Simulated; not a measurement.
Relaxed-ion elastic tensor of MoN (rock salt, space group No. 225) in GPa (Voigt order), PBE in a plane-wave PAW code; density 8.97 g/cm³, 10.18 Å³ per atom.

```
  572    206    206    0.0    0.0    0.0
  206    572    206    0.0    0.0    0.0
  206    206    572    0.0    0.0    0.0
  0.0    0.0    0.0  -42.4    0.0    0.0
  0.0    0.0    0.0    0.0  -42.4    0.0
  0.0    0.0    0.0    0.0    0.0  -42.4
```

Q: Is the crystal mechanically stable?

A: No: the smallest eigenvalue of C is -42.4 GPa.

Space group Fm-3m (rock salt). A made-up cell: these elements were put on the sites of a structure type; the Crystallography Open Database copy checked does not list it. COD files the formula under space group No. 186, so this cell is another polymorph or a model. Whether it is the stable phase at ambient conditions was not checked. The PBE relaxation kept the symmetry of its start. At this level the phase is mechanically unstable. The run is not spin-polarised. As this level gives no gap, shear constants depend on the k-mesh and smearing (Fermi–Dirac, 0.1 eV here). On the denser mesh and wider smearing of the elastic run this cell carries a stress of 0.5 GPa.

Potentials: the later of the program's two PAW sets.
